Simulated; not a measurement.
ZrAg:
```
CELL_PARAMETERS angstrom
      0.00000     2.79219     2.79219
      2.79219     0.00000     2.79219
      2.79219     2.79219     0.00000
ATOMIC_POSITIONS crystal
  Ag 0.00000 0.00000 0.00000
  Zr 0.50000 0.50000 0.50000
```

This is the PBEsol-relaxed structure.

All from the unnamed program at the PBEsol level (PAW), unless another level is named. Give the bulk modulus (Birch–Murnaghan fit).

103 GPa.

And the elastic constants (relaxed ions, GPa)?

C11 = 204, C12 = 51.6, C44 = -21.2.

What about the highest zone-centre frequency?

156 cm⁻¹.

Space group Fm-3m (rock salt). The start of the workflow was typed in or built on a structure type; neither database checked (COD, Materials Project) lists it. COD files the formula under space group No. 129, so this cell is another polymorph or a model. Whether it is the stable phase at ambient conditions was not checked. Symmetry was held in the PBEsol relaxation. At this level the phase is mechanically unstable. No spin polarisation was allowed. Its formation energy is positive at this level, so the cell may be metastable or incomplete. As this level gives no gap, shear constants depend on the k-mesh and smearing (Fermi–Dirac, 0.1 eV here). As this level gives no gap, phonon frequencies hold no LO–TO term and depend on the k-mesh and smearing (Fermi–Dirac, 0.1 eV here).

Potentials: the earlier of the program's two PAW sets. The files were generated under PBE; for other functionals the program regenerates the frozen cores, and for LDA and PBEsol the local potential too.
